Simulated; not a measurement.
The cell whose phonons are given is a generated cell of Mg: the first start was made by placing the elements on the sites of a structure type, and the end was not matched to a known phase here, so it may be hypothetical. Known forms of Mg include space group No. 194.

Phonons of a relaxed structure of Mg by density-functional perturbation theory (low response-accuracy setting, no LO–TO term) at Γ and zone-boundary points with q components 0 or ½ of the primitive reciprocal vectors. Level of theory: PBEsol (plane waves to 420 eV, PAW, scalar-relativistic). Γ-centred k-mesh 12×12×16, Fermi–Dirac smearing 0.05 eV. The values are rounded to 5 cm⁻¹; in metals and narrow-gap cells they move by 10 % and more with mesh and smearing.

```xyz
3
Lattice="5.0647 0.0000 0.0000 -2.5323 4.3861 0.0000 0.0000 0.0000 3.0789" Properties=species:S:1:pos:R:3 pbc="T T T"
Mg     0.0000     0.0000     0.0000
Mg     0.0000     2.9241     1.5394
Mg     2.5323     1.4620     1.5394
```

Space group P6/mmm (No. 191).

**Question.** Are there soft modes? Where, and how strong?

**Answer.** It is dynamically unstable: imaginary modes at Γ (90i cm⁻¹), M (½, 0, 0) (55i cm⁻¹).

**Question.** Give the phonon wavenumbers.

**Answer.** 
```
q                 wavenumbers (cm⁻¹; i marks imaginary)
-----------  ------------------------------------------
Γ                  90i, 0 (×3), 150, 180 (×2), 250 (×2)
M (½, 0, 0)   55i, 45, 95, 125, 130, 145, 180, 225, 265
A (0, 0, ½)  65 (×2), 140 (×2), 215, 230, 245, 250 (×2)
L (½, 0, ½)  60, 140, 145, 155, 210, 220, 230, 250, 255
```

**Question.** The atoms are displaced along the most unstable mode at Γ (largest move 0.15 Å) and cell and atoms are relaxed. What results?

**Answer.** The pattern moves Mg by 1.00 (largest amplitude of each element, relative to the largest of all) and lowers the symmetry to P-3m1 (No. 164) in a cell of 3 atoms. On relaxation it does not go back: it reaches Im-3m (No. 229), bcc (W type), 0.03 eV/atom below the parent; volume -1.4 %.

This end structure, which is not the stable form of Mg (hcp, No. 194), has the cubic space group Im-3m (No. 229), the bcc (W type) structure, Pearson symbol cI2. Lattice parameters: a = 3.556 Å, b = 3.556 Å, c = 3.556 Å, α = 90.00°, β = 90.00°, γ = 90.00°. Mg on 2a is coordinated by 8 Mg at 3.079 Å and 6 Mg at 3.556 Å. (Neighbours: up to the widest gap in distance over summed covalent radii, below 1.35, at either atom.)
(The calculation used a cell of 1 atom; values per cell refer to that cell.)

**Question.** The atoms are displaced along the most unstable mode at M (½, 0, 0) (largest move 0.15 Å) and cell and atoms are relaxed. What results?

**Answer.** The pattern moves Mg by 1.00 (largest amplitude of each element, relative to the largest of all) and lowers the symmetry to Pmmn (No. 59) in a cell of 6 atoms. On relaxation it does not go back: it reaches Fm-3m (No. 225), fcc (Cu type), 0.04 eV/atom below the parent; volume -0.4 %.

```cif
data_Mg4
_chemical_formula_sum 'Mg4'
_space_group_name_H-M_alt 'Fm-3m'
_space_group_IT_number 225
_space_group_name_Hall '-F 4 2 3'
_cell_length_a 4.49446
_cell_length_b 4.49446
_cell_length_c 4.49446
_cell_angle_alpha 90.000
_cell_angle_beta 90.000
_cell_angle_gamma 90.000
loop_
_atom_site_label
_atom_site_type_symbol
_atom_site_symmetry_multiplicity
_atom_site_Wyckoff_symbol
_atom_site_fract_x
_atom_site_fract_y
_atom_site_fract_z
_atom_site_occupancy
Mg1 Mg 4 a 0.00000 0.00000 0.00000 1
```
(The calculation used a cell of 1 atom; values per cell refer to that cell.)

No spin polarisation in the result.
